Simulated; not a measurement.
# How far is this Si2Ge3 from the hull?

Level of theory: DFT PBE, scalar-relativistic, plane waves, PAW. All cells share a 420 eV cutoff and Γ-centred k meshes spaced about 0.3 Å⁻¹ or finer (0.25 for metals, 2π included). No spin polarisation.

The zero of energy is the elements' standard structures at the same level; no fitted shifts are applied.

Temperature and zero-point effects are left out.

The competitors are the elements and 3 reference phases of this chemical system (from databases or known types: Si7Ge, SiGe, SiGe2), relaxed at the same level; other known phases may be missing.

The candidate was reached from: a cell proposed by chemical analogy.

```yaml
crystal:
  lattice:
    - [-1.99044, 1.99189, 14.10052]
    - [1.99044, -1.99189, 14.10052]
    - [1.99044, 1.99189, -14.10052]
  atoms:
    - { symbol: Si, position: [0.17898, 0.42898, 0.75000] }
    - { symbol: Si, position: [0.77375, 0.02375, 0.75000] }
    - { symbol: Si, position: [0.82102, 0.57102, 0.25000] }
    - { symbol: Si, position: [0.22625, 0.97625, 0.25000] }
    - { symbol: Ge, position: [0.57762, 0.82762, 0.75000] }
    - { symbol: Ge, position: [0.02591, 0.77590, 0.25000] }
    - { symbol: Ge, position: [0.62955, 0.37955, 0.25000] }
    - { symbol: Ge, position: [0.37045, 0.62045, 0.75000] }
    - { symbol: Ge, position: [0.42238, 0.17238, 0.25000] }
    - { symbol: Ge, position: [0.97410, 0.22409, 0.75000] }
```

Problem. Into what would it decompose?

Solution. Its formation energy is 0.013 eV/atom. The lowest competing mixture at this composition is this:

| phase | space group | source | share of atoms | ΔE_f (eV/atom) |
| --- | --- | --- | --- | --- |
| Si | - | element | 0.4000 | -0.0007 |
| Ge | - | element | 0.6000 | -0.0032 |

The lowest database cells of Si (-0.0007) and Ge (-0.0032) lie slightly below the reference, hence the non-zero entries.

The mixture lies at -0.002 eV/atom, and the candidate lies 15 meV/atom above it (16 meV/atom from unrounded values). The candidate matches no cell in the subsets of the Crystallography Open Database and the Materials Project at hand. Such a margin is small enough for a metastable phase. Phonons aren't part of this comparison.
